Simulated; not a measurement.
Input:

Input:
```yaml
crystal:
  lattice:
    - [4.4308743603, 0.0, 0.0]
    - [0.0, 5.4005254594, 0.0]
    - [0.0, 0.0, 3.3792599854]
  atoms:
    - { symbol: Fe, position: [0.0, 0.0, 0.0] }
    - { symbol: Fe, position: [0.5, 0.5, 0.5] }
    - { symbol: S, position: [0.2009524428, 0.3778304474, 0.0] }
    - { symbol: S, position: [0.7009524428, 0.1221695526, 0.5] }
    - { symbol: S, position: [0.2990475572, 0.8778304474, 0.5] }
    - { symbol: S, position: [0.7990475572, 0.6221695526, 0.0] }
kpoints:
  mp_grid: { grid: [6, 5, 8] }
hamiltonian:
  xc: r2scan
  pseudopotentials: { kind: paw }
scf:
  occupations: { method: fixed }
phonons:
  method: dfpt
  response_accuracy: low
  eigenvectors: true
  rigid_motions: translations
  dielectric: true
```

Output (shortened):

```
Pseudopotential: Fe, paw, valence charge 16
Pseudopotential: S, paw, valence charge 6
Functional definition: r2SCAN
Crystal: 6 atoms, lattice volume = 80.862 Å³
Basis set: ecut = 500 eV, 2051 PW (Γ), exchange–correlation on 180×200×150 points (125 copies of the dense FFT grid, shifted against one another)
Bands: 34, of which v1, the nominal top of the filled ones, is band 28 counted from 1 (27 counted from 0)
Symmetry: 8 space group operations
k-points: 122 of 240 (irreducible under 1 space group operation, time reversal used)
SCF iter   1: F=—  HF=-12597.889351 eV  |F-HF|=—  |Δ(HF+E_count)|=         —  Δρ=1.25e-2  dr2=7.23e-2  dr2_τ=1.87e-1  ethr=1.77e-3  ⟨swp⟩=5.0  Hψ=15006  notcnv=0  defer=419
preconditioner: auto → Resta (q_TF=auto, 2.566 Å⁻¹)
SCF iter   2: F=—  HF=-12598.150302 eV  |F-HF|=—  |Δ(HF+E_count)|=   2.61e-1  Δρ=8.65e-3  dr2=2.22e-2  dr2_τ=1.74e-3  ethr=1.29e-4  ⟨swp⟩=2.0  Hψ=7839  notcnv=0  defer=458
SCF iter   3: F=—  HF=-12598.160485 eV  |F-HF|=—  |Δ(HF+E_count)|=   1.02e-2  Δρ=1.04e-2  dr2=6.75e-2  dr2_τ=1.17e-3  ethr=3.97e-5  ⟨swp⟩=3.0  Hψ=7702  notcnv=0  defer=486  recentre
SCF iter   4: F=—  HF=-12598.154514 eV  |F-HF|=—  |Δ(HF+E_count)|=   5.97e-3  Δρ=3.76e-3  dr2=3.84e-3  dr2_τ=3.64e-4  ethr=3.97e-5  ⟨swp⟩=2.9  Hψ=6124  notcnv=0  defer=475
SCF iter   5: F=—  HF=-12598.155896 eV  |F-HF|=—  |Δ(HF+E_count)|=   1.38e-3  Δρ=5.61e-4  dr2=1.84e-4  dr2_τ=1.12e-5  ethr=6.85e-6  ⟨swp⟩=2.2  Hψ=5842  notcnv=0  defer=488
SCF iter   6: F=—  HF=-12598.155936 eV  |F-HF|=—  |Δ(HF+E_count)|=   4.02e-5  Δρ=1.26e-4  dr2=1.30e-5  dr2_τ=1.03e-6  ethr=3.29e-7  ⟨swp⟩=2.5  Hψ=6226  notcnv=0  defer=422
SCF iter   7: F=—  HF=-12598.155942 eV  |F-HF|=—  |Δ(HF+E_count)|=   6.42e-6  Δρ=6.86e-5  dr2=4.24e-6  dr2_τ=1.16e-7  ethr=2.31e-8  ⟨swp⟩=2.3  Hψ=6608  notcnv=0  defer=217
SCF iter   8: F=—  HF=-12598.155941 eV  |F-HF|=—  |Δ(HF+E_count)|=   1.71e-6  Δρ=1.30e-5  dr2=7.58e-8  dr2_τ=2.82e-9  ethr=7.57e-9  ⟨swp⟩=2.0  Hψ=4593  notcnv=0  defer=210
SCF iter  12: F=-12598.155941 eV  HF=-12598.155941 eV  |F-HF|=5.64e-11  |Δ(HF+E_count)|=  9.09e-12  Δρ=2.73e-7  dr2=5.47e-11  dr2_τ=7.37e-13  ethr=1.00e-12  ⟨swp⟩=11.9  Hψ=25725  notcnv=0
SCF 1 converged in 12 iterations: F = -12598.155941 eV  dr2 = 5.47e-11
NSCF: frozen V_eff on 4 k-points
DFPT response loops at Γ: preconditioner auto → Resta (q_TF=auto, 2.566 Å⁻¹)  ε∞=6.4 (no band partly filled) …
── the response to a field inside a basis, on 6×6×8 k-points: an SCF that follows is theirs, and a resumed run solves both again ──
Crystal: 6 atoms, lattice volume = 80.862 Å³
Bands: 29, of which v1, the nominal top of the filled ones, is band 28 counted from 1 (27 counted from 0)
k-points: 36 of 288
SCF iter   1: F=—  HF=-12598.105099 eV  |F-HF|=—  |Δ(HF+E_count)|=         —  Δρ=2.76e-4  dr2=1.33e-5  dr2_τ=1.06e-5  ethr=1.00e-1
preconditioner: auto → Resta (q_TF=auto, 2.566 Å⁻¹)
SCF iter   2: F=—  HF=-12598.105115 eV  |F-HF|=—  |Δ(HF+E_count)|=   1.62e-5  Δρ=2.18e-4  dr2=1.79e-5  dr2_τ=2.16e-6  ethr=2.38e-8
SCF iter   3: F=—  HF=-12598.105122 eV  |F-HF|=—  |Δ(HF+E_count)|=   6.69e-6  Δρ=1.76e-4  dr2=2.22e-5  dr2_τ=3.67e-7  ethr=2.38e-8
SCF iter   4: F=—  HF=-12598.105120 eV  |F-HF|=—  |Δ(HF+E_count)|=   1.92e-6  Δρ=2.25e-5  dr2=3.36e-7  dr2_τ=6.15e-9  ethr=2.38e-8
SCF iter   5: F=-12598.105120 eV  HF=-12598.105120 eV  |F-HF|=5.09e-9  |Δ(HF+E_count)|=   4.99e-8  Δρ=3.60e-6  dr2=7.33e-9  dr2_τ=5.08e-10  ethr=5.99e-10
SCF 1 converged in 5 iterations: F = -12598.105120 eV  dr2 = 7.33e-9
DFPT response loops at Γ: preconditioner auto → Resta (q_TF=auto, 2.566 Å⁻¹)  ε∞=6.5 (no band partly filled) …
WARN: field response: ε∞ stands inside a basis, on 6×6×8 points …
SCF converged after 12 iterations
Free energy (F): -12598.155941 eV
Harris-Foulkes:  -12598.155941 eV  (|F-HF|=5.64e-11)
Internal energy: -12598.155941 eV  (E = F + TS)
E sigma→0 (E₀):  -12598.155941 eV
Fermi energy:    12.379577 eV
--- Per-component energies (eV) ---
  E_band       = -534.712213
  E_kinetic    = 1146.713009
  E_local      = -6149.465322  (includes V_loc(G=0)·N_el)
  E_nonlocal   = 546.185638
  E_hartree    = 2627.606288
  E_xc         = -599.487824
  E_vxc        = -723.106975  (∫ρ·V_xc dr)
  E_paw        = -5189.260815  (= ΣΔE_a)
  E_vpaw       = -652.279163  (= ΣTr[D̂ρ^β])
  E_aug_tail   = 0.000516  (compensation charges beyond the density's cutoff)
  E_vtau       = 42.026777  (kinetic-family band-sum trace: ∫τ·v_τ [+ j·A + Jᵃ·Aᵃ] dr)
  E_ewald      = -4979.429413
  E_core_change = -1.018017  (= ΣΔE_core)
  E_smearing   =  0.000000  (= −TS)
  E_closure    = 0.000000  (closes the sum)
  Σ components = -12598.155941   (vs F -12598.155941, Δ=0.00e0)
  [band-id]    e_kinetic+e_local+e_nonlocal+2·e_hartree+e_vxc+e_vpaw+e_augmentation_tail+e_vtau = -534.712944   (vs E_band -534.712213, Δ=-7.31e-4)
--- Band table (eV; the first three rows and the last of 122) ---
  k-point 0: bands = ["-77.1608", "-77.1606", "-42.0211", "-42.0197", "-41.8808", "-41.8807", "-41.8578", "-41.8568", "-5.1207", "-2.7284", "-0.5304", "0.2107", "4.5315", "6.2012", "6.5776", "7.2973", "8.1586", "8.2008", "8.7864", "8.9644", "8.9791", …
  k-point 1: bands = ["-77.1607", "-77.1606", "-42.0209", "-42.0196", "-41.8806", "-41.8805", "-41.8596", "-41.8586", "-4.9796", "-2.7115", "-0.4611", "0.2277", "4.6943", "6.2070", "6.6062", "7.0872", "7.5765", "8.1755", "8.6702", "8.9075", "9.2787", …
  k-point 2: bands = ["-77.1606", "-77.1604", "-42.0205", "-42.0195", "-41.8801", "-41.8800", "-41.8637", "-41.8630", "-4.5793", "-2.7235", "-0.2760", "0.2589", "5.0889", "5.9191", "6.5061", "6.7701", "7.1911", "7.9924", "8.1826", "8.7709", "8.8650", …
  k-point 121: bands = ["-77.1607", "-77.1607", "-42.0203", "-42.0203", "-41.8807", "-41.8807", "-41.8591", "-41.8591", "-3.3051", "-3.3051", "-1.4937", "-1.4937", "5.6896", "5.6896", "6.7943", "6.7943", "8.2108", "8.2108", "10.0646", "10.0646", "10.5719", …
--- Phonons (Γ-DFPT): 6 representative perturbations + reference, on 122 of 240 k-points (Σ response iterations 46) ---
  ASR residual: 3.659e-4 → 0.000e0 eV/Å²; symmetrization residual: 2.230e-4 eV/Å²
  ASR residual per site (eV/Å²): 3.66e-4 3.66e-4 1.43e-4 1.43e-4 1.43e-4 1.43e-4
  Γ frequencies (cm⁻¹): 0.00 0.00 0.00 212.11 256.77 291.68 326.58 330.21 330.82 331.88 366.57 372.78 383.26 393.33 406.07 407.64 410.27 457.76
  ε∞ (high-frequency dielectric tensor):
       16.573604     0.000000     0.000000
        0.000000    15.467098     0.000000
        0.000000     0.000000    13.790354
  ε⁰ (static dielectric tensor: ions relaxed, cell fixed):
       20.369275     0.000000     0.000000
        0.000000    19.972440     0.000000
        0.000000     0.000000    15.638094
  ε⁰ − ε∞ (ionic part):
        3.795671     0.000000     0.000000
        0.000000     4.505342     0.000000
        0.000000     0.000000     1.847739
  softest optical mode at Γ: 212.11 cm⁻¹; the repairs (sum rule, projections) moved no ω² at Γ by more than (6.03 cm⁻¹)²
  Born effective charges Z* (e; rows j = field, columns β = displacement):
    site 0:
        -3.50980   -0.51892    0.00000
        -0.63723   -4.09344    0.00000
         0.00000    0.00000   -2.74417
    site 1:
        -3.50980    0.51892    0.00000
         0.63723   -4.09344    0.00000
         0.00000    0.00000   -2.74417
    site 2:
         1.75490   -0.35432    0.00000
        -0.39861    2.04672    0.00000
         0.00000    0.00000    1.37208
    site 3:
         1.75490    0.35432    0.00000
         0.39861    2.04672    0.00000
         0.00000    0.00000    1.37208
    site 4:
         1.75490    0.35432    0.00000
         0.39861    2.04672    0.00000
         0.00000    0.00000    1.37208
    site 5:
         1.75490   -0.35432    0.00000
        -0.39861    2.04672    0.00000
         0.00000    0.00000    1.37208
  Z* charge neutrality: 4.850e-3 e pre-enforcement
  solved inside a basis spanned on kpoints, on 6×6×8 k-points, its susceptibility summed on 10×8×12: ε∞ is read to err by 5.6e-2, Z* by 3.0e-2 e (field_mesh …
  optical modes at Γ without the LO–TO term, one row a degenerate level:
      ω (cm⁻¹)  modes    IR ((D/Å)²/amu)
        212.11      1             0.0000
        256.77      1             0.0189
        291.68      1             2.0592
        326.58      1             0.0000
        330.21      1             0.0000
        330.82      1             2.8459
        331.88      1             0.0000
        366.57      1             0.0000
        372.78      1             0.2669
        383.26      1            17.3006
        393.33      1             0.0000
        406.07      1            23.8309
        407.64      1            11.6410
        410.27      1             0.0000
        457.76      1             0.0000
  optical modes at Γ + LO–TO along q̂ = [1.0000, 0.0000, 0.0000]:
      ω (cm⁻¹)  modes    IR ((D/Å)²/amu)
        212.11      1             0.0000
        256.77      1             0.0189
        295.47      1             0.9413
        326.58      1             0.0000
        330.21      1             0.0000
        330.82      1             2.8459
        331.88      1             0.0000
        366.57      1             0.0000
        372.91      1             0.0133
        393.33      1             0.0000
        406.07      1            23.8309
        407.64      1            11.6410
        410.27      1             0.0000
        419.29      1            18.6722
        457.76      1             0.0000
  optical modes at Γ + LO–TO along q̂ = [0.0000, 1.0000, 0.0000]:
      ω (cm⁻¹)  modes    IR ((D/Å)²/amu)
        212.11      1             0.0000
        256.81      1             0.0081
        291.68      1             2.0592
        326.58      1             0.0000
        330.21      1             0.0000
        331.88      1             0.0000
        334.94      1             0.8880
        366.57      1             0.0000
        372.78      1             0.2669
        383.26      1            17.3006
        393.33      1             0.0000
        407.64      1            11.6410
        410.27      1             0.0000
        455.69      1            25.7995
        457.76      1             0.0000
  optical modes at Γ + LO–TO along q̂ = [0.0000, 0.0000, 1.0000]:
      ω (cm⁻¹)  modes    IR ((D/Å)²/amu)
        212.11      1             0.0000
        256.77      1             0.0189
        291.68      1             2.0592
        326.58      1             0.0000
        330.21      1             0.0000
        330.82      1             2.8459
        331.88      1             0.0000
        366.57      1             0.0000
        372.78      1             0.2669
        383.26      1            17.3006
        393.33      1             0.0000
        406.07      1            23.8309
        410.27      1             0.0000
        434.10      1            11.6410
        457.76      1             0.0000
```

Cost: very roughly 30 core-minutes on shared cores.

Space group Pnnm. Symmetry was held in the r²SCAN relaxation; of distortions, only those at the zone centre were tested. The run is not spin-polarised.

Potentials: the later of the program's two PAW sets.

The program is a plane-wave DFT code.
